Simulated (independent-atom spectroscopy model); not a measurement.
# Electron mean free paths of Gd₂CuO₄

Material: Gd₂CuO₄, density 8.222 g/cm³ (from a cell in the Crystallography Open Database). Calculated: TPP-2M for λ, Dirac partial waves of free atoms for elastic scattering, and the effective attenuation length L = λ(1 − 0.738 ω), ω being the single-scattering albedo. The TPP-2M gap parameter is set to 0, which shortens the paths if the solid is an insulator. Both formulas are extrapolated above 2 keV.

TPP-2M valence count per formula unit: 53; free-electron plasmon energy 28.6 eV.

```tsv
energy (eV)	inelastic λ (nm)	elastic (nm)	transport (nm)	albedo	attenuation length (nm)
100	0.452	0.241	0.833	0.352	0.335
126	0.478	0.275	0.975	0.329	0.362
200	0.575	0.357	1.26	0.314	0.442
300	0.715	0.448	1.58	0.311	0.551
500	0.990	0.589	2.32	0.299	0.771
1400	2.09	1.04	6.91	0.233	1.73
3000	3.82	1.65	18.5	0.171	3.34
8000	8.58	3.06	75.8	0.102	7.93
```
